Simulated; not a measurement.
# ²⁰⁹Bi NMR of the central transition in Bi4Te3

Cell: a COD entry, ions relaxed with PBE at fixed cell.

Space group R-3m:H (No. 166); a = 4.4510, c = 41.8880 Å, γ = 120.00°.

| site | Wyckoff | site symmetry | x | y | z |
| --- | --- | --- | --- | --- | --- |
| Bi1 | 6c | 3m | 0.0000 | 0.0000 | 0.7142 |
| Bi3 | 6c | 3m | 0.0000 | 0.0000 | 0.1467 |
| Te5 | 3a | -3m | 0.0000 | 0.0000 | 0.0000 |
| Te6 | 6c | 3m | 0.0000 | 0.0000 | 0.4219 |

One atom of each set is listed; the run and its k-mesh use a cell of 7 atoms with edges of 14.20, 14.20, 14.20 Å.

Computed with an electronic-structure code: DFT, r2SCAN, plane waves and PAW, scalar-relativistic, 500 eV cutoff, Γ-centred 12×12×12 k-points, Fermi–Dirac smearing 0.05 eV.

²⁰⁹Bi has I = 9/2 and Q = -516.0 mb (Pyykkö 2018); at 16.4 T its Larmor frequency is ν₀ = 114.2 MHz (from the bare nuclear moment; shielding lowers the observed one by a per cent or two). Only the quadrupole interaction is simulated: positions count from each site's isotropic chemical shift, and shift anisotropy, dipolar and J coupling are left out.

**Question.** Give C_Q, η, the quadrupolar product P_Q = |C_Q|(1 + η²/3)^½, the second-order isotropic shift and the breadth of the pattern (static powder) for each Bi site.

**Answer.** 

```json
{"site": "Bi1", "first shell": "6 Te at 3.09–3.25 Å", "C_Q (MHz)": "-23.5", "η": "0.00", "P_Q (MHz)": "23.5", "δ_QIS (ppm)": "-58.7", "breadth (kHz)": "34.9"}
{"site": "Bi3", "first shell": "3 Bi at 3.07 Å, 3 Te at 3.54 Å", "C_Q (MHz)": "-47.0", "η": "0.00", "P_Q (MHz)": "47.0", "δ_QIS (ppm)": "-235", "breadth (kHz)": "140"}
```

δ_QIS = −(ν_Q²/30ν₀²)[I(I+1) − 3/4](1 + η²/3) × 10⁶ ppm with ν_Q = 3|C_Q|/[2I(2I−1)]; it falls as 1/B₀² in ppm, and the breadth as 1/B₀ in kHz.

An axis of threefold or higher order runs through Bi1 and Bi3, so V_zz lies along it and η is zero.

The largest force is 0.3 eV/Å, so the atoms aren't at the calculated equilibrium and relaxing them would move these values. Spin–orbit coupling is left out, which by the program's warning shifts gradients at and beside heavy atoms such as Bi by some per cent, and by up to a factor of two. Newer work puts Q(²⁰⁹Bi) near −420 mb, which would lower these couplings by about a fifth. With a gap of 0.13 eV under a smearing of 0.05 eV the band edges are partly filled, so small gradients can hang on the smearing and the k-mesh.

Hardware: 1 thread of Intel Xeon Platinum 8259CL CPU @ 2.50GHz (Skylake/Cascade Lake) (x86_64; 16 cores open to the job, memory cap 3.0 GiB, no GPU), a shared host with a load of 0.5 a core. Wall time 6.8 min, CPU time 6.3 min, peak memory 2.6 GiB.
